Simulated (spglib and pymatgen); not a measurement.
A powder of NaBi is tetragonal.

Simulated powder pattern, Cu Kα, λ = 1.54184 Å (kinematic, ideal powder, no thermal factors, no anomalous dispersion; the 18 strongest lines at most, above 1 %, up to 2θ = 90°):

| 2θ (°) | I/Imax (%) |
|---|---|
| 18.23 | 59 |
| 26.17 | 51 |
| 32.08 | 100 |
| 36.94 | 17 |
| 37.35 | 33 |
| 41.86 | 31 |
| 45.83 | 24 |
| 53.54 | 24 |
| 53.85 | 12 |
| 57.33 | 13 |
| 60.83 | 11 |
| 63.52 | 15 |
| 64.07 | 28 |
| 67.09 | 12 |
| 69.92 | 7.3 |
| 73.34 | 13 |
| 87.94 | 12 |
| 88.44 | 6.2 |

Problem. Assign Miller indices and find the cell.

Solution. Centring P, a = 3.4052 Å, b = 3.4052 Å, c = 4.8671 Å, α = 90.00°, β = 90.00°, γ = 90.00°. Lines: 18.23° (001), 26.17° (100), 32.08° (101), 36.94° (002), 37.35° (110), 41.86° (111), 45.83° (102), 53.54° (112), 53.85° (200), 57.33° (201), 60.83° (210), 63.52° (103), 64.07° (211), 67.09° (202), 69.92° (113), 73.34° (212), 87.94° (213), 88.44° (301). The structure behind the pattern has space group P4/mmm (No. 123); the lines alone need not fix it.

Coordinates from mp-22924 of the Materials Project (computed, not measured). Worked out with spglib and pymatgen to 0.01 Å.
